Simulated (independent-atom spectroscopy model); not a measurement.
Calculated thin-foil intensities (RBEB ionisation, xraylib yields and rates) for an ideal detector. Only a fixed set of main lines is modelled (Kα, Kβ; from Sc Lℓ, Lη, Lα, Lβ1-4,6,15, Lγ1-3; from Gd Mα and Mβ, which are rough), and Siegbahn partners within 80 eV are merged at their weighted mean. Lines under 0.5 % are left out. Conditions: 120 keV beam, spectrum up to 20 keV.

Question: Every element of the compound shows at least one peak. Which elements are present, and in what ratio?

| energy (keV) | relative intensity |
| --- | --- |
| 1.037 | 4.9 |
| 1.068 | 1.9 |
| 1.188 | 100.0 |
| 1.219 | 42.3 |
| 1.291 | 5.5 |
| 1.909 | 53.0 |
| 1.977 | 16.1 |
| 4.121 | 1.1 |
| 4.649 | 29.1 |
| 5.042 | 12.9 |
| 5.062 | 2.0 |
| 5.143 | 3.0 |
| 5.384 | 4.8 |
| 5.792 | 2.1 |
| 6.069 | 1.2 |
| 7.822 | 1.4 |
| 8.904 | 29.8 |
| 9.876 | 75.1 |
| 10.176 | 1.7 |
| 10.354 | 11.9 |
| 10.511 | 2.1 |
| 10.596 | 5.4 |
| 10.980 | 10.8 |
| 12.096 | 2.3 |
| 12.466 | 0.99 |

In this model the signal per atom, relative to the largest, is 0.629 for the peak at 1.188, 1.00 for the peak at 1.909, 0.549 for the peak at 4.649.

Answer: LaGe₃Os. Assignments: 1.037 Ge Lℓ, 1.068 Ge Lη, 1.188 Ge Lα1,2, 1.219 Ge Lβ1, 1.291 Ge Lβ3,4, 1.909 Os Mα1,2, 1.977 Os Mβ, 4.121 La Lℓ, 4.649 La Lα1,2, 5.042 La Lβ1, 5.062 La Lβ4, 5.143 La Lβ3, 5.384 La Lβ2,15, 5.792 La Lγ1, 6.069 La Lγ2,3, 7.822 Os Lℓ, 8.904 Os Lα1,2, 9.876 Ge Kα1,2, 10.176 Os Lβ4, 10.354 Os Lβ1, 10.511 Os Lβ3, 10.596 Os Lβ2,15, 10.980 Ge Kβ1,3, 12.096 Os Lγ1, 12.466 Os Lγ2,3. Intensity over signal per atom gives Ge 100.0/0.629 ≈ 160, Os 53.0/1.00 ≈ 53, La 29.1/0.549 ≈ 53, in the ratio 3 : 1 : 1.
